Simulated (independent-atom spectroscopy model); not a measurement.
**Ion backscattering of Li₄V₃Cr₃Fe₂O₁₆**

Material: Li₄V₃Cr₃Fe₂O₁₆, density 4.064 g/cm³ (from a DFT-relaxed cell). Calculated for a thin film: kinematic factor at the mean atomic weight, Rutherford cross section in the laboratory frame with L'Ecuyer screening, area = atoms × cross section. Energy loss, isotope splitting and nuclear resonances are left out, resolution is ideal, and atoms about as light as the ion give no peak.

Conditions: 1.5 MeV ⁴He ions, scattering angle 170°.

```tsv
energy (keV)	assignment	relative intensity	kinematic factor	cross section (b/sr)
110	Li	0.95	0.0733	0.00947
544	O	53.0	0.3625	0.132
1097	V	91.8	0.7316	1.22
1104	Cr	100.0	0.7362	1.33
1128	Fe	78.3	0.7520	1.56
```

Task: How do the shares of the listed intensity compare with the atomic fractions?

Result: Cr: 30.9 % of the intensity, 10.7 % of the atoms; V: 28.3 % of the intensity, 10.7 % of the atoms; Fe: 24.2 % of the intensity, 7.1 % of the atoms; O: 16.3 % of the intensity, 57.1 % of the atoms; Li: 0.3 % of the intensity, 14.3 % of the atoms. The Rutherford cross section grows roughly as Z².
